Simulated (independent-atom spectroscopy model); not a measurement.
## Neutron scattering length density of CeNd₃C₈

Material: CeNd₃C₈, density 5.84 g/cm³ (from a DFT-relaxed cell). Computed from tabulated neutron scattering lengths and cross sections; absorption goes as the wavelength, and magnetic scattering is left out.

Input settings:

```yaml
task: "neutron"
elements: ["Ce", "Nd", "C"]
counts: [1, 3, 8]
density: 5.84   # g/cm^3
wavelength: 1.0   # A
hydrogen: "none present"
```

Wavelength 1 Å.

| Item | Value |
| --- | --- |
| Scattering length density | 4.26 × 10⁻⁶ Å⁻² |
| Critical q | 0.0146 Å⁻¹ |
| Absorption coefficient | 0.445 cm⁻¹ |
| Incoherent coefficient | 0.145 cm⁻¹ |
| N × coherent cross section (no crystal structure) | 0.366 cm⁻¹ |
| 1/e length, absorption and incoherent | 16.9 mm |
| X-ray scattering length density at Cu Kα (rₑNΣf₁, Henke) | 40.7 × 10⁻⁶ Å⁻² |
